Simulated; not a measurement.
Polymorphs of Ti2N, each relaxed with the unnamed program at the LDA level (PAW):

A: anti-anatase (I4_1/amd)
a = 4.0729 Å, b = 4.0729 Å, c = 8.7010 Å, α = 90.00°, β = 90.00°, γ = 90.00°

```json
[
 {"atom": "Ti", "site": "8e", "symmetry": "2mm.", "x": "0.0000", "y": "0.0000", "z": "0.2314"},
 {"atom": "N", "site": "4a", "symmetry": "-4m2", "x": "0.0000", "y": "0.0000", "z": "0.0000"}
]
```

B: anti-rutile (P4_2/mnm)
a = b = 4.861 Å, c = 2.980 Å, α = β = γ = 90.00°

```csv
atom,site,symmetry,x,y,z
Ti,4f,m.2m,0.2971,0.2971,0.0000
N,2a,m.mm,0.0000,0.0000,0.0000
```

Task: Rank these by energy per atom at 0 K (lowest first), as LDA gives it.

Result: B (+0 meV/atom), A (+21 meV/atom)

Standing as an ambient phase not checked: A; B. All cells were relaxed under the symmetry of their starts (and spin orders); stability against distortions was not tested throughout. Rows with no word on spin ran without spin polarisation.

Energies hold the estimated change up to a 700 eV cutoff; steps of a few meV lie near the error of the meshes.

Potentials: the later of the program's two PAW sets.
